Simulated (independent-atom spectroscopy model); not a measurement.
**Angle-resolved photoemission from 4 nm Al on SiO₂**

Simulated: angle-resolved photoelectron peak ratio of a uniform film on a substrate, with effective attenuation lengths from TPP-2M inelastic mean free paths (nominal band gaps) corrected for elastic scattering by the single-scattering albedo, Dirac-Hartree-Slater cross sections, magic-angle geometry in the dipole approximation. Angles are from the surface normal. Film Al (2.49 g/cm³) on SiO₂ (2.2 g/cm³), photon energy 9251.7 eV, peaks Al 1s (film) and Si 1s (substrate).

Attenuation lengths: 12.7 nm for the film peak in the film, 12.3 nm for the substrate peak in the film and 15.2 nm in the substrate.

The ratio is R = R∞·[1 − exp(−d/(L_f cos θ))]/exp(−d/(L_s cos θ)), with L_f and L_s the first two lengths and R∞ = 1.562 the ratio of the bulk signals, which holds the third.

```tsv
emission angle (°)	film/substrate ratio
0	0.586
10	0.597
20	0.631
30	0.696
40	0.808
45	0.893
50	1.01
55	1.17
```
